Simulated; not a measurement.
Relaxed-ion elastic tensor of AlRh (CsCl type, Pm-3m) in GPa (Voigt order), plane-wave PAW PBEsol; density 8.22 g/cm³, 13.12 Å³ per atom.

```
325  156  156  0.0  0.0  0.0
156  325  156  0.0  0.0  0.0
156  156  325  0.0  0.0  0.0
0.0  0.0  0.0  120  0.0  0.0
0.0  0.0  0.0  0.0  120  0.0
0.0  0.0  0.0  0.0  0.0  120
```

### Question
Is the crystal mechanically stable?

### Answer
Yes: the smallest eigenvalue of C is 120 GPa.

### Question
Work out the Voigt, Reuss and Hill averages.

### Answer
K_V = 212, K_R = 212, K_H = 212; G_V = 106, G_R = 103, G_H = 104 GPa.

### Question
Give Young's modulus, Poisson's ratio, Pugh's ratio and the universal anisotropy index.

### Answer
E = 9KG/(3K + G) = 269 GPa; ν = 0.29; K/G = 2.04 (ductile by the Pugh limit of 1.75); A_U = 5G_V/G_R + K_V/K_R − 6 = 0.15.

### Question
Estimate the sound speeds and the Debye temperature.

### Answer
v_l = √((K + 4G/3)/ρ) = 6540 m/s, v_t = √(G/ρ) = 3560 m/s, mean 3970 m/s; Θ = (h/k)(3n/4πV)^(1/3) v_m = 502 K.

### Question
Give the Zener ratio and Young's modulus along [100], [110] and [111].

### Answer
A = 2C44/(C11 − C12) = 1.42; 1/E = S11 − 2(S11 − S12 − S44/2)Γ with Γ = 0, 1/4, 1/3 gives 224, 278, 303 GPa.

### Question
Solve the Christoffel equation for the three sound speeds along [100], [110], [111].

### Answer
Eigenvalues of C_ijkl n_j n_l equal ρv². In km/s, slowest first: [100] 3.82, 3.82, 6.29; [110] 3.21, 3.82, 6.62; [111] 3.42, 3.42, 6.73.

A made-up cell: these elements were put on the sites of a structure type; the Crystallography Open Database copy checked does not list it. Whether it is the stable phase at ambient conditions was not checked. The PBEsol relaxation kept the symmetry of its start; of distortions, only those at the zone centre were tested. No spin polarisation was allowed. As this level gives no gap, shear constants depend on the k-mesh and smearing (Fermi–Dirac, 0.1 eV here).

Potentials: the earlier of the program's two PAW sets. The files were generated under PBE; for other functionals the program regenerates the frozen cores, and for LDA and PBEsol the local potential too.
